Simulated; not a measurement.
Ba2InOsO6 in space group Fm-3m (No. 225; Ba on 8c, In on 4b, Os on 4a, O on 24e) at seven volumes, plane-wave PAW r²SCAN, shape and atoms relaxed at each. One row is withheld.

```
V (Å³/atom)  P (GPa)
-----------  -------
12.703         19.01
13.122         11.56
13.541             ?
13.960          0.01
14.378         -4.43
14.797         -8.15
15.216        -11.27
```

Q: Fit the shown pressures and predict the withheld one.

A: P = (3/2)B₀(x^(7/2) − x^(5/2))[1 + (3/4)(B′ − 4)(x − 1)] with x = (V₀/V)^(2/3). Least squares on the six rows gives V₀ = 13.960 Å³/atom, B₀ = 161 GPa, B′ = 4.77. At V = 13.541, x = 1.0205 and P = 5.28 GPa. The run itself gave 5.28 GPa.

The first step of the workflow began from a Materials Project structure, measured or hypothetical; the Crystallography Open Database copy checked does not list it. Its standing as an ambient phase is unchecked. The cell was relaxed with r²SCAN under the symmetry of its start, as lowered by the spin order; whether a distortion lowers the energy is not shown. Magnetic state: antiferromagnetic, chosen from 3 collinear starts compared on coarse meshes (ties went to the first, and starts can fall back to one state), not a proven ground state. Other orbital occupations within this spin state were not tried. No Hubbard U is applied. Spin–orbit coupling is left out wherever it is not named.

Potentials: the later of the program's two PAW sets.
